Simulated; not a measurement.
Q: AlRu (CsCl type, space group No. 221) is relaxed with DFT-LDA with PAW potentials. What lattice parameters of the conventional cell result?

A: a = 2.954 Å.

Space group Pm-3m (CsCl type). The cell was relaxed with LDA under the symmetry of its start; of distortions, only those at the zone centre were tested. The run is not spin-polarised.

Potentials: the earlier of the program's two PAW sets. The files were generated under PBE; for other functionals the program regenerates the frozen cores, and for LDA and PBEsol the local potential too.
